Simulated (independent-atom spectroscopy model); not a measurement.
## X-ray reflectivity of MoSe₂ / Al₂O₃

Calculated: specular X-ray reflectivity by Parratt recursion with Névot-Croce roughness and Henke factors; no beam divergence or background; θ is the grazing angle of incidence, not 2θ. Photon energy 8047.8 eV; layers from the top.

| layer | density (g/cm³) | thickness (nm) | roughness of its top (nm) |
| --- | --- | --- | --- |
| MoSe₂ | 6.5 | 27.5 | 0.92 |
| Al₂O₃ | 3.95 | substrate | 0.45 |

(θ (°), log₁₀ R): (0.090, -0.01), (0.130, -0.02), (0.170, -0.02), (0.210, -0.03), (0.250, -0.05), (0.290, -0.07), (0.330, -0.15), (0.370, -0.88), (0.410, -0.97), (0.450, -1.51), (0.490, -1.78), (0.530, -1.67), (0.570, -2.20), (0.610, -2.46), (0.650, -2.21), (0.690, -2.51), (0.730, -3.17), (0.770, -2.79), (0.810, -2.78), (0.850, -3.33), (0.890, -3.64), (0.930, -3.20), (0.970, -3.35), (1.010, -4.15), (1.050, -3.98), (1.090, -3.63), (1.130, -3.89), (1.170, -5.07), (1.210, -4.32), (1.250, -4.06), (1.290, -4.43), (1.330, -6.48), (1.370, -4.67), (1.410, -4.48), (1.450, -4.93), (1.490, -6.68), (1.530, -5.01), (1.570, -4.88), (1.610, -5.37), (1.650, -6.21), (1.690, -5.33), (1.730, -5.27), (1.770, -5.73), (1.810, -6.16), (1.850, -5.65), (1.890, -5.63), (1.930, -6.02), (1.970, -6.25), (2.010, -5.95), (2.050, -5.96), (2.090, -6.27), (2.130, -6.40), (2.170, -6.24), (2.210, -6.27), (2.250, -6.50), (2.290, -6.59), (2.330, -6.52), (2.370, -6.57), (2.410, -6.73), (2.450, -6.81)

The reflectivity stays below one half from 0.37° on. Away from its ends the grid shows 13 minima deeper than 0.02 in log₁₀ R, and log₁₀ R is -6.8 at 2.45°.
